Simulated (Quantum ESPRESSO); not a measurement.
# How field gradients follow strain in Na$_{2}$WO$_{4}$ (Fd-3m)

```yaml
crystal:
  lattice:
    - [0.00000, 4.53744, 4.53744]
    - [4.53744, 0.00000, 4.53744]
    - [4.53744, 4.53744, 0.00000]
  atoms:
    - { symbol: Na, position: [0.12500, 0.62500, 0.62500] }
    - { symbol: Na, position: [0.62500, 0.62500, 0.12500] }
    - { symbol: Na, position: [0.62500, 0.12500, 0.62500] }
    - { symbol: Na, position: [0.62500, 0.62500, 0.62500] }
    - { symbol: W, position: [0.25000, 0.25000, 0.25000] }
    - { symbol: W, position: [0.00000, 0.00000, 0.00000] }
    - { symbol: O, position: [0.90740, 0.36420, 0.36420] }
    - { symbol: O, position: [0.88580, 0.88580, 0.34260] }
    - { symbol: O, position: [0.36420, 0.90740, 0.36420] }
    - { symbol: O, position: [0.88580, 0.88580, 0.88580] }
    - { symbol: O, position: [0.36420, 0.36420, 0.36420] }
    - { symbol: O, position: [0.88580, 0.34260, 0.88580] }
    - { symbol: O, position: [0.36420, 0.36420, 0.90740] }
    - { symbol: O, position: [0.34260, 0.88580, 0.88580] }
```
The cell was made here from a computed Materials Project entry: atoms relaxed in the unchanged cell (PBE without dispersion, pw.x of a modified build of Quantum ESPRESSO, symmetry kept). The parent is Na2WO4 in Fd-3m; whether this form has been observed was not checked. Stability against distortions was not tested. The run has no spin polarisation.

The last row's change in full: strained by +2 % along the cube axis and by -1 % across it, atoms relaxed (PBE, pw.x of Quantum ESPRESSO); the other rows go along the same path.

Method: field gradients by PBE PAW (JTH datasets; density from pw.x of Quantum ESPRESSO, gradients reconstructed from it by a script), 30 Ha, k-mesh 4×4×4 through Γ. Values are those of the named site's first atom. Cores are frozen. Against all-electron runs on small test molecules, this scheme's |Vzz| missed by −2 to +6 % on O. Na, W had no test against all-electron runs. Spin–orbit coupling is left out, a limit on W.

```tsv
axial strain (%)	Vzz W (a.u.)
-2	0.379
0	0.000
+2	-0.327
```

As single numbers, gradients under 0.02 a.u. lie near what cutoff and mesh leave (some 0.003 a.u. in our sweeps); these rows share cutoff and mesh counts, so their differences are steadier.
